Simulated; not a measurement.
A 4-atom cell of VO₂F (Cm) from a materials database, relaxed with r2SCAN+rVV10, was run in a PAW code under altered settings. All numbers are computed, without spin polarisation but where a row says otherwise.

```yaml
crystal:
  lattice:
    - [4.85852, -1.55565, -0.35365]
    - [4.85852, 1.55565, -0.35365]
    - [-1.59599, 0.00000, 3.90858]
  atoms:
    - { symbol: V, position: [0.98311, 0.98311, 0.95703] }
    - { symbol: O, position: [0.98865, 0.98865, 0.58872] }
    - { symbol: O, position: [0.40007, 0.40007, 0.97859] }
    - { symbol: F, position: [0.17490, 0.17490, 0.25784] }
```

The base run's other keys:
```yaml
kpoints:
  mp_grid: { grid: [4, 4, 4] }
hamiltonian:
  xc: hse06
scf:
  occupations: { method: fixed }
  n_extra_bands: 5
```

It takes 26 iterations with 1129 plane waves at 420 eV and 24 k points, and leaves a mean stress of -1.28 GPa. The gap over this mesh is 4.163 eV. It ran on 4 threads of Arm Neoverse N1, on a shared host.

Outcomes, with energy and stress as changes against the base:
```tsv
setting	outcome	ΔF (meV/atom)	Δ mean stress (GPa)	gap on the mesh (eV)	iterations	wall time
PBE hybrid, exx coeff 0.4, omega 0.2078 1/Å	converged	–	-3.6	5.135	29	42 s
PBE hybrid, exx coeff 0.15, omega 0.5 1/Å	converged	–	+3.0	3.159	21	36 s
PBE hybrid, exx coeff 1.0, omega 0.2078 1/Å	converged	–	-16.2	9.581	37	55 s
scf.exx.max_outer_iter: 2	not converged	–	–	–	27	20 s
hamiltonian.pseudopotentials: nc (cutoff then 1320 eV)	cut off	–	–	–	19	2.7 min
```
A dash marks a value that wasn't obtained or can't be compared. «Cut off» means the job's short time limit, which needn't be the setting's fault. Stress is positive in compression. The base took 40 s.

- PBE hybrid, exx coeff 0.4, omega 0.2078 1/Å. That is 40 % exact exchange, screened with ω = 0.2078 1/Å, against HSE06's 25 % screened at 0.208 1/Å. The mean stress moves by -3.6 GPa and the gap on the mesh by +0.971 eV (to 5.135). Totals of different functionals aren't comparable.
- PBE hybrid, exx coeff 0.15, omega 0.5 1/Å. That is 15 % exact exchange, screened with ω = 0.5 1/Å, against HSE06's 25 % screened at 0.208 1/Å. The mean stress moves by +3.0 GPa and the gap on the mesh by -1.004 eV (to 3.159). Totals of different functionals aren't comparable.
- PBE hybrid, exx coeff 1.0, omega 0.2078 1/Å. That is 100 % exact exchange, screened with ω = 0.2078 1/Å, against HSE06's 25 % screened at 0.208 1/Å. The mean stress moves by -16.2 GPa and the gap on the mesh by +5.418 eV (to 9.581). Totals of different functionals aren't comparable.
- scf.exx.max_outer_iter: 2. No converged result was reached. It stopped after 27 iterations; the base needs 26. Error: did not converge after 2 iterations: force_stationarity_tail = 5.63e-3 eV/Å (threshold 1.00e-3 eV/Å); what the largest force component was estimated still to have to move (the value above […]
- hamiltonian.pseudopotentials: nc. The run had no result when its short time limit came, after 19 iterations (the base needs 26).

The program warns that its thresholds are loose for a hybrid's stress.

The meshes of the hybrids are coarse, so their gaps aren't converged to the digits shown.
